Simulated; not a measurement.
SrAg$_{5}$ in space group P6/mmm (No. 191; Sr on 1a, Ag on 2c, Ag on 3g) at seven volumes, plane-wave PAW PBE, shape and atoms relaxed at each. One row is withheld.

```
V (Å³/atom)  P (GPa)
-----------  -------
20.308          7.35
20.977             ?
21.646          1.99
22.316          0.00
22.985         -1.63
23.655         -3.01
24.324         -4.16
```

Problem. Fit the shown pressures and predict the withheld one.

Solution. P = (3/2)B₀(x^(7/2) − x^(5/2))[1 + (3/4)(B′ − 4)(x − 1)] with x = (V₀/V)^(2/3). Least squares on the six rows gives V₀ = 22.317 Å³/atom, B₀ = 60.6 GPa, B′ = 5.32. At V = 20.977, x = 1.0421 and P = 4.42 GPa. The run itself gave 4.42 GPa.

The workflow started from a Materials Project entry (that database holds measured and hypothetical structures alike); the Crystallography Open Database files this formula in space group No. 191, but the cells were not matched. Its standing as an ambient phase is unchecked. The PBE relaxation kept the symmetry of its start; of distortions, only those at the zone centre were tested. The run is not spin-polarised.

Potentials: the later of the program's two PAW sets.
